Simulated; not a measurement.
C:
```
C
1.0
    3.74932     0.00000     0.00000
    0.00000     4.49184     0.00000
    0.00000     0.00000    26.00000
C
6
Direct
  0.30615   0.16128   0.50000
  0.69385   0.16128   0.50000
  0.30615   0.83872   0.50000
  0.69385   0.83872   0.50000
  0.00000   0.33943   0.50000
  0.00000   0.66057   0.50000
```
Free-standing layer in the xy plane with vacuum along z and no interaction between images.

Relaxed with r²SCAN+D4. Special points in fractions of this cell's reciprocal vectors: Γ (0.000, 0.000, 0.000); X (0.500, 0.000, 0.000); S (0.500, 0.500, 0.000); Y (0.000, 0.500, 0.000).

Question: List the band energies nearest the Fermi level at these points for plane-wave PAW r²SCAN+D4.

Answer: In eV from the Fermi level; about four levels below and three above (degenerate sets whole), none deeper than 8.9 eV; … stands for higher levels left out; points with the same levels are listed once.

| k | below | above |
|---|---|---|
| Γ | -6.58 -5.33 -2.73 -0.75 | 0.53 3.69 … |
| X | -5.37 -4.20 -3.68 -0.80 | 0.30 2.87 … |
| S | -5.03 -4.55 -3.70 -0.49 | … |
| Y | -7.10 -7.02 -5.53 -4.67 | 0.75 3.36 4.00 |

Space group Pmmm (biphenylene network-type). The layer was typed in or built on a layer type; whether it exists free-standing was not checked. It is flat by the symmetry kept. The cell was relaxed with r²SCAN+D4 under the symmetry of its start; its stability against distortions is not shown here.

Potentials: the later of the program's two PAW sets.
